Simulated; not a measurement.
Input file for the program:

Input:
```yaml
crystal:
  lattice:
    - [4.66521, 0.0, 0.0]
    - [0.0, 4.66521, 0.0]
    - [0.0, 0.0, 4.66521]
  atoms:
    - { symbol: Cs, position: [0.0, 0.0, 0.0] }
    - { symbol: I, position: [0.5, 0.5, 0.5] }
kpoints:
  mp_grid: { grid: [6, 6, 6] }
basis: { xc_grid: 2 }
hamiltonian:
  xc: pbe
  pseudopotentials: { kind: paw }
scf:
  occupations: { method: gaussian, width: 0.01 }
relax:
  f_tol: 0.01
  max_steps: 60
  cell: { stress_tol: 0.004 }
output: { eigenvalues: true }
```

Output (shortened):

```
Pseudopotential: Cs, paw, valence charge 9
Pseudopotential: I, paw, valence charge 17
Functional definition: PBE
Crystal: 2 atoms, lattice volume = 101.534 Å³
Basis set: ecut = 420 eV, 1935 PW (Γ), exchange–correlation on 64×64×64 points (8 copies of the dense FFT grid, shifted against one another)
Bands: 17, of which v1, the nominal top of the filled ones, is band 13 counted from 1 (12 counted from 0)
Symmetry: 48 space group operations
Space group: Pm-3m (ITA 221), of the structure as read, at distance tolerance 4.7e-5 Å
k-points: 20 of 216
SCF iter   1: F=—  HF=-13186.752191 eV  |F-HF|=—  |Δ(HF+E_count)|=         —  Δρ=3.26e-4  dr2=6.64e-5  ethr=1.77e-3  ⟨swp⟩=9.4  Hψ=2060  notcnv=0
preconditioner: auto → Resta (q_TF=auto, 2.174 Å⁻¹)
SCF iter   2: F=—  HF=-13186.752932 eV  |F-HF|=—  |Δ(HF+E_count)|=   7.41e-4  Δρ=2.11e-4  dr2=3.86e-5  ethr=2.55e-7  ⟨swp⟩=3.0  Hψ=1037  notcnv=0
SCF iter   3: F=—  HF=-13186.753154 eV  |F-HF|=—  |Δ(HF+E_count)|=   2.22e-4  Δρ=6.31e-5  dr2=3.51e-6  ethr=1.49e-7  ⟨swp⟩=2.0  Hψ=560  notcnv=0
SCF iter   4: F=—  HF=-13186.753172 eV  |F-HF|=—  |Δ(HF+E_count)|=   1.78e-5  Δρ=1.21e-5  dr2=1.58e-7  ethr=1.35e-8  ⟨swp⟩=2.0  Hψ=496  notcnv=0
iter 5 did not close the SCF: its close was put off for the readings that it lacked (scf_convergence_deferred on its scf_iter line)
SCF iter   5: F=-13186.753172 eV  HF=-13186.753172 eV  |F-HF|=2.15e-8  |Δ(HF+E_count)|=   1.29e-7  Δρ=5.18e-6  dr2=1.76e-8  ethr=6.08e-10  ⟨swp⟩=2.0  Hψ=600  notcnv=0
SCF iter   6: F=-13186.753172 eV  HF=-13186.753172 eV  |F-HF|=9.04e-10  |Δ(HF+E_count)|=   9.76e-9  Δρ=1.02e-6  dr2=1.13e-9  ethr=6.75e-11  ⟨swp⟩=3.3  Hψ=1479  notcnv=0
SCF 1 converged in 6 iterations: F = -13186.753172 eV  dr2 = 1.13e-9
relax step   1: F+E_penalty+E_count = -13186.75317183 eV  Δ(F+E_penalty+E_count) = +0.000e0 eV  max|allowed force component| = 0.0 eV/Å  Δτ_max = 0.0000 Å  P = +0.008 GPa  Ω = 101.534 Å³  (6 SCF iters, dr2 threshold 1.00e-7 eV, accepted)
Crystal: 2 atoms, lattice volume = 101.557 Å³
iter 1 solved again at ethr=5.81e-10 eV; its pass at ethr=3.10e-3 eV (dr2=1.51e-7 eV) is discarded
SCF iter   1: F=—  HF=-13186.753172 eV  |F-HF|=—  |Δ(HF+E_count)|=         —  Δρ=6.56e-6  dr2=1.31e-7  ethr=5.81e-10  ⟨swp⟩=2.6  Hψ=2271  notcnv=0
preconditioner: auto → Resta (q_TF=auto, 2.174 Å⁻¹)
SCF iter   2: F=—  HF=-13186.753172 eV  |F-HF|=—  |Δ(HF+E_count)|=   2.25e-7  Δρ=2.81e-6  dr2=2.42e-8  ethr=5.03e-10  ⟨swp⟩=2.0  Hψ=469  notcnv=0
SCF iter   3: F=—  HF=-13186.753172 eV  |F-HF|=—  |Δ(HF+E_count)|=   7.76e-9  Δρ=8.99e-7  dr2=1.08e-9  ethr=9.32e-11  ⟨swp⟩=2.6  Hψ=469  notcnv=0
SCF iter   4: F=-13186.753172 eV  HF=-13186.753172 eV  |F-HF|=1.64e-11  |Δ(HF+E_count)|=  1.58e-10  Δρ=3.15e-7  dr2=1.35e-10  ethr=1.00e-12  ⟨swp⟩=5.0  Hψ=1251  notcnv=0
SCF 2 converged in 4 iterations: F = -13186.753172 eV  dr2 = 1.35e-10
relax step   2: F+E_penalty+E_count = -13186.75317189 eV  Δ(F+E_penalty+E_count) = -5.904e-8 eV  max|allowed force component| = 0.0 eV/Å  Δτ_max = 0.0000 Å  P = +0.006 GPa  Ω = 101.557 Å³  energy of the carried Pulay correction = -8.761e-7 eV  (4 SCF iters, …
Crystal: 2 atoms, lattice volume = 101.614 Å³
iter 1 solved again at ethr=3.44e-9 eV; its pass at ethr=3.10e-3 eV (dr2=8.96e-7 eV) is discarded
SCF iter   1: F=—  HF=-13186.753171 eV  |F-HF|=—  |Δ(HF+E_count)|=         —  Δρ=1.53e-5  dr2=7.28e-7  ethr=3.44e-9  ⟨swp⟩=2.5  Hψ=2270  notcnv=0
preconditioner: auto → Resta (q_TF=auto, 2.174 Å⁻¹)
SCF iter   2: F=—  HF=-13186.753171 eV  |F-HF|=—  |Δ(HF+E_count)|=   4.70e-8  Δρ=6.19e-6  dr2=1.22e-7  ethr=2.80e-9  ⟨swp⟩=2.0  Hψ=451  notcnv=0
SCF iter   3: F=—  HF=-13186.753171 eV  |F-HF|=—  |Δ(HF+E_count)|=   4.46e-8  Δρ=1.99e-6  dr2=6.14e-9  ethr=4.68e-10  ⟨swp⟩=2.6  Hψ=475  notcnv=0
SCF iter   4: F=—  HF=-13186.753171 eV  |F-HF|=—  |Δ(HF+E_count)|=  2.86e-10  Δρ=6.77e-7  dr2=6.32e-10  ethr=2.36e-11  ⟨swp⟩=2.5  Hψ=533  notcnv=0
SCF iter   5: F=-13186.753171 eV  HF=-13186.753171 eV  |F-HF|=1.82e-11  |Δ(HF+E_count)|=  8.91e-11  Δρ=1.11e-7  dr2=8.61e-12  ethr=1.00e-12  ⟨swp⟩=5.3  Hψ=1389  notcnv=0
SCF 3 converged in 5 iterations: F = -13186.753171 eV  dr2 = 8.61e-12
relax step   3: F+E_penalty+E_count = -13186.75317066 eV  Δ(F+E_penalty+E_count) = +1.225e-6 eV  max|allowed force component| = 0.0 eV/Å  Δτ_max = 0.0000 Å  P =  0.000 GPa  Ω = 101.614 Å³  energy of the carried Pulay correction = -3.080e-6 eV  (5 SCF iters, …
Crystal: 2 atoms, lattice volume = 101.614 Å³
iter 1 solved again at ethr=2.98e-6 eV; its pass at ethr=3.10e-3 eV (dr2=7.76e-4 eV) is discarded
SCF iter   1: F=—  HF=-13186.753165 eV  |F-HF|=—  |Δ(HF+E_count)|=         —  Δρ=2.71e-6  dr2=6.12e-9  ethr=2.98e-6  ⟨swp⟩=2.9  Hψ=2845  notcnv=0
preconditioner: auto → Resta (q_TF=auto, 2.174 Å⁻¹)
SCF iter   2: F=—  HF=-13186.753171 eV  |F-HF|=—  |Δ(HF+E_count)|=   6.17e-6  Δρ=1.72e-6  dr2=2.58e-9  ethr=2.36e-11  ⟨swp⟩=4.0  Hψ=916  notcnv=0
SCF iter   3: F=—  HF=-13186.753171 eV  |F-HF|=—  |Δ(HF+E_count)|=  9.37e-10  Δρ=1.06e-6  dr2=9.23e-10  ethr=9.92e-12  ⟨swp⟩=2.0  Hψ=599  notcnv=0
SCF iter   4: F=—  HF=-13186.753171 eV  |F-HF|=—  |Δ(HF+E_count)|=  2.87e-10  Δρ=5.89e-7  dr2=2.73e-10  ethr=3.55e-12  ⟨swp⟩=2.0  Hψ=600  notcnv=0
SCF iter   5: F=—  HF=-13186.753171 eV  |F-HF|=—  |Δ(HF+E_count)|=  5.82e-11  Δρ=2.51e-7  dr2=5.16e-11  ethr=1.05e-12  ⟨swp⟩=2.4  Hψ=612  notcnv=0
SCF iter   6: F=—  HF=-13186.753171 eV  |F-HF|=—  |Δ(HF+E_count)|=  7.28e-12  Δρ=1.48e-7  dr2=1.79e-11  ethr=1.98e-13 (applied; sched 1.00e-12)  ⟨swp⟩=2.0  Hψ=574  notcnv=0
SCF iter   7: F=—  HF=-13186.753171 eV  |F-HF|=—  |Δ(HF+E_count)|=  7.28e-12  Δρ=8.20e-8  dr2=5.31e-12  ethr=6.90e-14 (applied; sched 1.00e-12)  ⟨swp⟩=2.0  Hψ=600  notcnv=0
SCF iter   8: F=—  HF=-13186.753171 eV  |F-HF|=—  |Δ(HF+E_count)|=  1.82e-12  Δρ=4.17e-8  dr2=1.42e-12  ethr=2.04e-14 (applied; sched 1.00e-12)  ⟨swp⟩=2.0  Hψ=590  notcnv=0
SCF iter  10: F=-13186.753171 eV  HF=-13186.753171 eV  |F-HF|=1.82e-12  |Δ(HF+E_count)|=  5.46e-12  Δρ=1.26e-10  dr2=1.75e-17  ethr=1.00e-12  ⟨swp⟩=4.8  Hψ=1210  notcnv=0
SCF 4 converged in 10 iterations: F = -13186.753171 eV  dr2 = 1.75e-17
relax step   4: F+E_penalty+E_count = -13186.75317135 eV  Δ(F+E_penalty+E_count) = -6.891e-7 eV  max|allowed force component| = 0.0 eV/Å  Δτ_max = 0.0000 Å  P = +0.000 GPa  Ω = 101.614 Å³  stress off target by 1.34e-5 GPa  SCF on the basis re-selected at this …
basis re-selected at this cell: Δ(F+E_penalty+E_count) = -6.891e-7 eV, ΔP = +0.000 GPa vs the last step
the relaxation is at rest under the 48 symmetry operations that the run kept from its start: a minimum is not shown …
SCF converged after 10 iterations
Free energy (F): -13186.753171 eV
Harris-Foulkes:  -13186.753171 eV  (|F-HF|=1.82e-12)
Internal energy: -13186.753171 eV  (E = F + TS)
E sigma→0 (E₀):  -13186.753171 eV
Fermi energy:    5.258218 eV
--- Per-component energies (eV) ---
  E_band       = -448.730726
  E_kinetic    = 331.074317
  E_local      = -2520.299607  (includes V_loc(G=0)·N_el)
  E_nonlocal   = -60.110223
  E_hartree    = 1247.358265
  E_xc         = -302.700797
  E_vxc        = -255.459173  (∫ρ·V_xc dr)
  E_paw        = -9883.725181  (= ΣΔE_a)
  E_vpaw       = -438.652559  (= ΣTr[D̂ρ^β])
  E_aug_tail   = -0.000010  (compensation charges beyond the density's cutoff)
  E_ewald      = -1998.349935
  E_smearing   =  0.000000  (= −TS)
  E_closure    = 0.000000  (closes the sum)
  Σ components = -13186.753171   (vs F -13186.753171, Δ=0.00e0)
  [band-id]    e_kinetic+e_local+e_nonlocal+2·e_hartree+e_vxc+e_vpaw+e_augmentation_tail = -448.730726   (vs E_band -448.730726, Δ=-5.83e-8)
--- Forces (eV/Å), atoms counted from 1 ---
  atom   1  Cs     0.00000000     0.00000000     0.00000000
  atom   2  I      0.00000000     0.00000000     0.00000000
  max |Σ_I F_I| component: 0.0 eV/Å
--- Stress (GPa, compression-positive) ---
        0.000013       0.000000       0.000000
        0.000000       0.000013       0.000000
        0.000000       0.000000       0.000013
  P = ⅓ Tr σ = 0.0000 GPa (0.000 kbar)
--- Band table (eV; the first three rows and the last of 20) ---
  k-point 0: bands = ["-39.4281", "-39.4281", "-39.4281", "-39.4269", "-39.4269", "-17.0450", "-7.1431", "-3.7566", "-3.7566", "-3.7566", "3.3211", "3.3211", "3.3211", "7.1016", "7.6964", "7.6964", "11.0534"]
  k-point 1: bands = ["-39.4281", "-39.4281", "-39.4281", "-39.4269", "-39.4269", "-17.0404", "-7.1427", "-3.7928", "-3.7446", "-3.7446", "2.9058", "3.2944", "3.2944", "7.6536", "7.8516", "8.2253", "10.9649"]
  k-point 2: bands = ["-39.4281", "-39.4281", "-39.4281", "-39.4269", "-39.4269", "-17.0313", "-7.1436", "-3.8570", "-3.7202", "-3.7202", "2.2734", "3.2391", "3.2391", "8.2768", "8.7813", "9.3682", "10.8771"]
  k-point 19: bands = ["-39.4282", "-39.4282", "-39.4282", "-39.4268", "-39.4268", "-16.9941", "-6.9151", "-3.9665", "-3.9665", "-3.9665", "2.2655", "2.2655", "2.2655", "10.3990", "10.3990", "10.3990", "10.9917"]
--- Relaxed structure (3 steps of the walk, 3 accepted, 1 SCFs on fresh bases) ---
  F+E_penalty+E_count = -13186.75317135 eV   max|allowed force component| = 0.0 eV/Å   (the final SCF, on the basis selected at the relaxed cell)
  cell:  # Å, volume = 101.6140 Å³
    - [4.6664280695839935, 0.0, 0.0]
    - [0.0, 4.6664280695839935, 0.0]
    - [0.0, 0.0, 4.6664280695839935]
  atoms:
    - { symbol: Cs, position: [0.0, 5.00620002216698e-47, 0.0] }
    - { symbol: I, position: [0.5, 0.5, 0.5] }
```

Cost: about 11 core-seconds (a rough figure) on shared cores.

The cell was relaxed with PBE under the symmetry of its start. Spin–orbit coupling is left out wherever it is not named.

Potentials: the later of the program's two PAW sets.

The program is a plane-wave DFT code.
